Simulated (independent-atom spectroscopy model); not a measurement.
**CaNiGe₂: microprobe k-ratios**

Material: CaNiGe₂, density 5.55 g/cm³ (from a DFT-relaxed cell). k-ratios are calculated against notional pure-element standards by Monte Carlo with 8000 tracks; absorption is included, secondary fluorescence is not, and H to Be give no line.

Beam 15 keV at normal incidence, take-off angle 40°.

| line | mass share (%) | k-ratio | k / mass fraction | escaping fraction | mean depth (nm) |
| --- | --- | --- | --- | --- | --- |
| Ca Kα | 16.4 | 0.172 | 1.05 | 0.90 | 280 |
| Ni Kα | 24.1 | 0.250 | 1.04 | 0.98 | 210 |
| Ge Lα | 59.5 | 0.392 | 0.66 | 0.49 | 320 |

Run: 0.76 s of CPU time on 1 thread of Intel(R) Xeon(R) Processor @ 2.60GHz (shared host), peak memory 0.87 GiB. The time includes the standards where they had not yet been cached.
